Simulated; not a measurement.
# LaO2 and its competing phases

Level of theory: DFT PBE, scalar-relativistic, plane waves, PAW. All cells share a 420 eV cutoff and Γ-centred k meshes spaced at most about 0.3 Å⁻¹ (about 0.25 or finer for metals, 2π included). No spin polarisation.

Formation energies are uncorrected and refer to the elements' standard structures at the same level (O₂ as a molecule).

Temperature and zero-point effects are left out. In LaO2 R3m an odd number of electrons in the primitive cell allows no gap without spin; a larger cell or a magnetic state could open one. A magnetic state wasn't ruled out in cells without spin, among them LaO2 R3m.

The competitors are the elements and 3 reference phases of this chemical system (from databases or known types: La2O3, LaO, LaO2), relaxed at the same level; other known phases may be missing.

The candidate was reached from: random cell.

```
La O
1.0
     1.93639    1.11798    3.80782
    -1.93639    1.11798    3.80782
     0.00000   -2.23595    3.80782
La O
1 2
Direct
  0.81266 0.81266 0.81266
  0.21916 0.21916 0.21916
  0.03302 0.03302 0.03302
```

Question: Into what would it decompose?

Answer: Its formation energy is -2.312 eV/atom. The lowest competing mixture at this composition is this:

```tsv
phase	space group	source	share of atoms	ΔE_f (eV/atom)
O₂ gas	-	element	0.1667	0.000
La2O3	Ia-3 (No. 206)	COD	0.8333	-3.419
```

The mixture lies at -2.849 eV/atom, and the candidate lies 0.54 eV/atom above it. The candidate matches no cell in the subsets of the Crystallography Open Database and the Materials Project at hand. Such a cell could exist only far from equilibrium.
